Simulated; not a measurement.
NbO:
```cif
data_Nb3O3
_chemical_formula_sum 'Nb3 O3'
_space_group_name_H-M_alt 'Pm-3m'
_space_group_IT_number 221
_space_group_name_Hall '-P 4 2 3'
_cell_length_a 4.21715
_cell_length_b 4.21715
_cell_length_c 4.21715
_cell_angle_alpha 90.000
_cell_angle_beta 90.000
_cell_angle_gamma 90.000
loop_
_atom_site_label
_atom_site_type_symbol
_atom_site_symmetry_multiplicity
_atom_site_Wyckoff_symbol
_atom_site_fract_x
_atom_site_fract_y
_atom_site_fract_z
_atom_site_occupancy
Nb1 Nb 3 c 0.00000 0.50000 0.50000 1
O1 O 3 d 0.00000 0.00000 0.50000 1
```

Relaxed with r²SCAN.

### Question
Tabulate the valence density and the electron localisation function along the shortest Nb–Nb contact (2.98 Å), r²SCAN in a plane-wave PAW code.

### Answer


```csv
distance from Nb (Å),density (e/Å³),ELF
0.30,5.13,0.49
0.45,4.84,0.73
0.60,3.57,0.78
0.75,2.09,0.71
0.89,1.06,0.50
1.04,0.55,0.28
1.19,0.35,0.21
1.34,0.28,0.23
1.49,0.26,0.26
1.64,0.28,0.23
1.79,0.35,0.21
1.94,0.55,0.28
2.09,1.06,0.50
2.24,2.09,0.71
2.39,3.57,0.78
2.53,4.84,0.73
2.68,5.13,0.49
```

The density is the valence pseudo-density with augmentation charge, so density and ELF within about 1 Å of a nucleus are not all-electron values.

The workflow started from an entry of the Crystallography Open Database (COD), which files this formula under 3 space groups. Its standing as an ambient phase is unchecked. Symmetry was held in the r²SCAN relaxation; its stability against distortions is not shown here. No spin polarisation was allowed.

Potentials: the later of the program's two PAW sets.
